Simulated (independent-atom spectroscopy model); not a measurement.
# Electron backscattering and penetration of TiZn₃

Material: TiZn₃, density 6.933 g/cm³ (from a DFT-relaxed cell). Simulated by single-scattering Monte Carlo in a thick homogeneous target (6000 tracks per energy, so values carry statistical noise): Dirac partial-wave elastic cross sections of free atoms and continuous slowing down by the Joy-Luo formula, without straggling or secondary electrons. Tracks are followed down to 3 % of the beam energy or 100 eV, whichever is larger.

Beam tilt 30° from the normal.

| beam (keV) | backscatter coefficient | mean exit energy / beam energy | depth holding 99 % of tracks (nm) | median deposition depth (nm) | radius holding 90 % of exits (nm) |
| --- | --- | --- | --- | --- | --- |
| 2 | 0.35 | 0.69 | 35 | 9.7 | 18 |
| 15 | 0.35 | 0.71 | 790 | 240 | 470 |
| 30 | 0.35 | 0.71 | 2500 | 770 | 1500 |

Run: 1.5 s of CPU time on 1 thread of Intel(R) Xeon(R) Processor @ 2.60GHz (shared host), peak memory 0.87 GiB.
